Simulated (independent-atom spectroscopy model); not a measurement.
Model calculation of the specular X-ray reflectivity by Parratt recursion with Névot-Croce roughness and Henke factors; no beam divergence or background; θ is the grazing angle of incidence, not 2θ. Photon energy 10000 eV (λ = 1.2398 Å).

Q: A film of MoS₂ lies on SiC (density 3.21 g/cm³, roughness 0.28 nm). What thickness, density and surface roughness give this curve?

```csv
θ (°),log₁₀ R
0.07,-0.01
0.09,-0.01
0.11,-0.01
0.13,-0.02
0.15,-0.02
0.17,-0.03
0.19,-0.04
0.21,-0.05
0.23,-0.07
0.25,-0.18
0.27,-0.57
0.29,-1.18
0.31,-0.99
0.33,-1.60
0.35,-1.34
0.37,-1.66
0.39,-1.88
0.41,-1.68
0.43,-2.13
0.45,-2.12
0.47,-1.98
0.49,-2.41
0.51,-2.41
0.53,-2.22
0.55,-2.59
0.57,-2.73
0.59,-2.45
0.61,-2.69
0.63,-3.04
0.65,-2.69
0.67,-2.77
0.69,-3.24
0.71,-2.97
0.73,-2.87
0.75,-3.28
0.77,-3.31
0.79,-3.03
0.81,-3.25
0.83,-3.62
0.85,-3.26
```

A: The curve was made with thickness 49.6 nm, density 5 g/cm³ and roughness 0.34 nm. In a fit the fringe spacing fixes the thickness, the fringe contrast, and the critical angle where the film's is the higher one, the density, and the decay at high angle the roughness. Three successive clear minima on this grid, from 0.69° to 0.83°, give λ/(2Δsin θ) ≈ 51 nm without a refraction correction.
